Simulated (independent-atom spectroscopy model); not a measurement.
Simulated ion backscattering from a thin film (Rutherford cross sections with L'Ecuyer screening, mean atomic weights, no energy loss or resonances); ideal resolution, and atoms about as light as the ion give no peak. Conditions: 2 MeV ⁴He ions, scattering angle 170°.

**Question.** Which composition gives this spectrum?

```tsv
energy (keV)	relative intensity
1215	13.9
1791	100.0
```

In this model the signal per atom, relative to the largest, is 0.0697 for the peak at 1215, 1.00 for the peak at 1791.

A. Nd₅S₄
B. NdS₂
C. Nd₃S₄
D. Nd₂S₃

**Answer.** B. Assignments: 1215 S, 1791 Nd. Intensity over signal per atom gives S 13.9/0.0697 ≈ 200, Nd 100.0/1.00 ≈ 100, in the ratio 2 : 1.
